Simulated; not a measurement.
TaC in space group P-6m2 (No. 187; Ta on 1a, C on 1d) at seven volumes, DFT-PBEsol with PAW potentials, shape and atoms relaxed at each. One row is withheld.

```json
[
 {"V (Å³/atom)": "10.292", "P (GPa)": "35.03"},
 {"V (Å³/atom)": "10.632", "P (GPa)": "21.53"},
 {"V (Å³/atom)": "10.971", "P (GPa)": "?"},
 {"V (Å³/atom)": "11.310", "P (GPa)": "0.00"},
 {"V (Å³/atom)": "11.649", "P (GPa)": "-8.54"},
 {"V (Å³/atom)": "11.989", "P (GPa)": "-15.87"},
 {"V (Å³/atom)": "12.328", "P (GPa)": "-22.19"}
]
```

Q: Fit the shown pressures and predict the withheld one.

A: P = (3/2)B₀(x^(7/2) − x^(5/2))[1 + (3/4)(B′ − 4)(x − 1)] with x = (V₀/V)^(2/3). Least squares on the six rows gives V₀ = 11.310 Å³/atom, B₀ = 307 GPa, B′ = 4.05. At V = 10.971, x = 1.0205 and P = 9.94 GPa. The run itself gave 9.94 GPa.

The start of the workflow was typed in or built on a structure type; the Crystallography Open Database copy checked does not list it. It is not the phase usual at ambient conditions (space group No. 225). The PBEsol relaxation kept the symmetry of its start; of distortions, only those at the zone centre were tested. The run is not spin-polarised. Scalar-relativistic: spin–orbit coupling is off unless named, which matters more the heavier the elements.

Potentials: the earlier of the program's two PAW sets. The files were generated under PBE; for other functionals the program regenerates the frozen cores, and for LDA and PBEsol the local potential too.
